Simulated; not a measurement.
Relaxation of Sn3PbO

Method: DFT r2SCAN, scalar-relativistic, plane waves, PAW. (500 eV cutoff, 8×8×8 k-mesh, Gaussian smearing of 0.10 eV, no spin polarisation)

What was changed in Ca3PbO: Ca → Sn on all its sites, cell and atoms relaxed.

Spin–orbit coupling is left out, which can shift energies with elements as heavy as these.

Command:

```bash
dft run input.yaml --threads 1 --pin off --max-ram 2560MiB --backend cpu --events-out ev --progress --plain --runs-dir out
```

Input:

```yaml
crystal:
  lattice:
    - [4.9218594991, 0.0, 0.0]
    - [0.0, 4.9218594991, 0.0]
    - [0.0, 0.0, 4.9218594991]
  atoms:
    - { symbol: Sn, position: [0.0, 0.5, 0.5] }
    - { symbol: Sn, position: [0.5, 0.0, 0.5] }
    - { symbol: Sn, position: [0.5, 0.5, 0.0] }
    - { symbol: Pb, position: [0.0, 0.0, 0.0] }
    - { symbol: O, position: [0.5, 0.5, 0.5] }
basis:
  ecutwfc: 500
kpoints:
  mp_grid: { grid: [8, 8, 8] }
hamiltonian:
  xc: r2scan
scf:
  occupations: { method: gaussian, width: 0.1 }
output:
  forces: true
  stress: true
  eigenvalues: true
relax:
  adjacent_minimum: "off"
  f_tol: 0.01
  max_steps: 60
  cell: { stress_tol: 0.1 }
```

F is the free energy. Steps run on the plane waves of an earlier cell, but the last one, and at times one on the way, on a freshly chosen basis, so a repeated geometry can differ a little in energy.

Steps:

| step | F − F(1) (eV) | largest force component (eV/Å) | V (Å³/atom) | P (GPa) |
| --- | --- | --- | --- | --- |
| 1 | 0.0000 | 0.000 | 23.846 | 0.24 |
| 2 | -0.0001 | 0.000 | 24.000 | -0.15 |
| 3 | -0.0003 | 0.000 | 23.940 | 0.00 |
| 4 | -0.0004 | 0.000 | 23.940 | 0.00 |

Relaxed structure:

```
CELL_PARAMETERS angstrom
4.92833 0.00000 0.00000
0.00000 4.92833 0.00000
0.00000 0.00000 4.92833
ATOMIC_POSITIONS crystal
Sn 0.00000 0.50000 0.50000
Sn 0.50000 0.00000 0.50000
Sn 0.50000 0.50000 0.00000
Pb 0.00000 0.00000 0.00000
O 0.50000 0.50000 0.50000
```

Symmetry: Pm-3m, No. 221, cubic system. The conventional cell has a = 4.928 Å, b = 4.928 Å, c = 4.928 Å, α = 90.00°, β = 90.00°, γ = 90.00°. Sn (site symmetry 4/mmm) has 2 O at 2.46 Å as nearest neighbours. Pb (site symmetry m-3m) is surrounded by 12 Sn at 3.48 Å. Around O (site symmetry m-3m) lie 6 Sn at 2.46 Å.

The run converged. It took 96 s on 1 thread of Arm Neoverse V1 (shared host), peak memory 0.67 GiB.